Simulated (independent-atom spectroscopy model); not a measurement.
**Cs₂AgMoF₆: photoelectron survey**

Material: Cs₂AgMoF₆, density 5.014 g/cm³ (from a DFT-relaxed cell). Simulated without chemical shifts from Dirac-Slater cross sections, dipole angular factors and TPP-2M paths; analyser transmission is flat. The TPP-2M gap parameter is set to 0, which shortens the paths if the solid is an insulator. At this photon energy non-dipole terms are ignored and TPP-2M is extrapolated. Listed are full shells bound by more than 14 eV, with kinetic energy above 150 eV and area above 1 % of the strongest (a doublet is listed only if both partners pass the cuts on binding and kinetic energy, and then whole if its stronger partner passes 1 %); Auger lines and the 2s levels of N, O and F are left out, and shallow levels are bands in real solids.

Conditions: photon energy 9251.7 eV, 90° between source and analyser.

```csv
binding energy (eV),assignment,relative intensity
58.3,Ag 4p3/2,1.2
63.7,Ag 4p1/2,0.69
77.5,Cs 4d5/2,1.4
79.8,Cs 4d3/2,1.0
97.0,Ag 4s,1.4
161.3,Cs 4p3/2,6.0
172.4,Cs 4p1/2,3.5
232.3,Cs 4s,5.3
368.3,Ag 3d5/2,1.2
374.0,Ag 3d3/2,0.86
394.0,Mo 3p3/2,4.1
411.6,Mo 3p1/2,2.3
506.3,Mo 3s,5.1
573.0,Ag 3p3/2,7.0
603.8,Ag 3p1/2,4.0
685.4,F 1s,9.7
719.0,Ag 3s,7.1
726.6,Cs 3d5/2,7.2
740.5,Cs 3d3/2,5.4
1003.0,Cs 3p3/2,27.6
1071.0,Cs 3p1/2,15.8
1211.0,Cs 3s,21.1
2520.0,Mo 2p3/2,21.5
2625.0,Mo 2p1/2,12.1
2866.0,Mo 2s,21.9
3351.0,Ag 2p3/2,32.8
3524.0,Ag 2p1/2,18.4
3806.0,Ag 2s,25.2
5012.0,Cs 2p3/2,100.0
5359.0,Cs 2p1/2,54.5
5714.0,Cs 2s,49.6
```

Question: How do the shares of the listed intensity compare with the atomic fractions?

Answer: Cs: 62.8 % of the intensity, 20.0 % of the atoms; Ag: 21.0 % of the intensity, 10.0 % of the atoms; Mo: 14.1 % of the intensity, 10.0 % of the atoms; F: 2.0 % of the intensity, 60.0 % of the atoms. Subshell cross sections and mean free paths differ from peak to peak.
